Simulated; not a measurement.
The computed numbers are results of PBEsol, scalar-relativistic (collinear spin) in a plane-wave PAW code at 420 eV, Γ-centred 8×8×8 mesh, 0.05 eV Gaussian smearing. The datasets are the program's generated set soft_2.

A crystal of composition XZn, relaxed at this level of theory, gives this pattern between 10° and 80°.

Cu Kα1 powder pattern (kinematic, no thermal factors).
```json
{"2θ (°)": "22.54", "relative intensity": "30"}
{"2θ (°)": "37.21", "relative intensity": "100"}
{"2θ (°)": "43.94", "relative intensity": "17"}
{"2θ (°)": "53.65", "relative intensity": "18"}
{"2θ (°)": "58.91", "relative intensity": "8"}
{"2θ (°)": "67.10", "relative intensity": "36"}
{"2θ (°)": "71.77", "relative intensity": "6"}
{"2θ (°)": "79.31", "relative intensity": "12"}
```

Q: Which lattice and cell does the pattern come from?

A: Cubic, space group Fd-3m (No. 227), a = 6.828 Å, b = 6.828 Å, c = 6.828 Å, α = 90.00°, β = 90.00°, γ = 90.00°. The line positions fix the lattice at most, not the space group, and lines under 1 % of the strongest aren't listed; this is the group of the computed cell.

A compound XZn has these computed properties.

```yaml
Band_gap: zero (metallic)
Density_of_states_at_the_Fermi_level: 2.4 states/(eV·atom)
Magnetic_state: ferromagnetic (the only order tried)
Site_spin_moments: X 0.20 μB
Spin_moment_of_the_cell: 0.55 μB
f_electrons_orthogonalised_atomic_orbitals: X 1.89
Formation_energy_from_the_elements_0_K_uncorrected: 0.40 eV/atom (unstable against the elements)
```

Sites: X on 8a, Zn on 8b.

Q: Which element is X?
A. Bi
B. Pa
C. Fr
D. Ac

A: B. X is Pa, so the compound is PaZn.

The start was a prototype's sites filled with these elements, not a measured cell.

These numbers lack spin–orbit coupling. Site moments are of spin, integrated over atomic spheres.

Run times: 5 of the runs behind this (inputs of 4 atoms) needed 10 to 27 s of wall time each (median 12 s), on 4 threads (processor not recorded). The program was a development build.
